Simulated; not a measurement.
## rocksalt-structured FrBr

The computed numbers are results of PBEsol, scalar-relativistic (no spin polarisation) in a plane-wave PAW code at 600 eV, Γ-centred 6×6×6 mesh. The datasets are the program's generated set soft_2.

```yaml
crystal:
  lattice:
    - [0.00000, 3.66795, 3.66795]
    - [3.66795, 0.00000, 3.66795]
    - [3.66795, 3.66795, 0.00000]
  atoms:
    - { symbol: Fr, position: [0.50000, 0.50000, 0.50000] }
    - { symbol: Br, position: [0.00000, 0.00000, 0.00000] }
```

The structure was built from a prototype; whether the compound forms in it isn't claimed.

Masses typed (u): Fr 223.0.

Problem. What is the static dielectric tensor, the lattice's part included?

Solution. 6.08 (isotropic)

Problem. List the optical modes at the zone centre without the LO–TO term, with degeneracy and infrared intensity.

Solution. 
```csv
ω (cm⁻¹),degeneracy,IR intensity ((D/Å)²/u)
65,3,1.94
```

Problem. Where do the optical modes lie for q → 0 along (0.00, 0.00, 1.00), with the long-range field?

Solution. 65 (×2), 96 cm⁻¹.

Problem. Where do the optical modes lie for q → 0 along (0.00, 1.00, 0.00), with the long-range field?

Solution. 65 (×2), 96 cm⁻¹.

An ε∞ of 2.76 means a refractive index of √ε∞ = 1.66 below the gap, far above the lattice modes.

With one infrared-active mode the Lyddane–Sachs–Teller relation ties the modes to the static constant, ε0 = 6.08, which is built from the same mode and Born charges: ω_LO = ω_TO √(ε0/ε∞) = 65.0 × √(6.08/2.76) = 96 cm⁻¹, and the run has a mode at 96 cm⁻¹.

The mean Born charge of Fr is 1.29 against a formal +1. It exceeds the formal charge because moving the ion changes its mixing with the anions' p states, and electrons flow along the bond.

Semilocal functionals make the gap too small and so ε∞ somewhat too large. Scalar-relativistic only: spin–orbit splittings of the heavy atoms' levels are missing.

Cost: the PBEsol phonon run behind this took 25 s of wall time on 4 threads of Arm Neoverse N1, with a peak memory of 0.98 GiB. Command: `dft run input.yaml --threads 4 --pin off --max-ram 8192MiB --backend cpu --events-out ev --progress --plain --runs-dir out`. The host was shared with other jobs. The program was a development build.
